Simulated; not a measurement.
Data:

SiGe:
```yaml
crystal:
  lattice:
    - [1.96046, 1.13187, 6.39176]
    - [-1.96046, 1.13187, 6.39176]
    - [0.00000, -2.26375, 6.39176]
  atoms:
    - { symbol: Si, position: [0.93885, 0.93885, 0.93885] }
    - { symbol: Si, position: [0.06115, 0.06115, 0.06115] }
    - { symbol: Ge, position: [0.43593, 0.43593, 0.43593] }
    - { symbol: Ge, position: [0.56407, 0.56407, 0.56407] }
```

This is the PBEsol-relaxed structure. Tensor components refer to the Cartesian frame of this cell.

Q: All from DFT-PBEsol with PAW potentials, unless another level is named. Give the Poisson's ratio.

A: 0.22.

Q: And the highest zone-centre frequency (without LO–TO term)?

A: 467 cm⁻¹.

Q: Predict the elastic constants (relaxed ions, GPa).

A: C11 = 165, C12 = 44.2, C13 = 34.9, C14 = -12.3, C33 = 171, C44 = 50.8.

Space group R-3m. The start of the workflow was typed in or built on a structure type; neither database checked (COD, Materials Project) lists it. Whether it is the stable phase at ambient conditions was not checked. Symmetry was held in the PBEsol relaxation; of distortions, only those at the zone centre were tested.

Potentials: the earlier of the program's two PAW sets. The files were generated under PBE; for other functionals the program regenerates the frozen cores, and for LDA and PBEsol the local potential too.
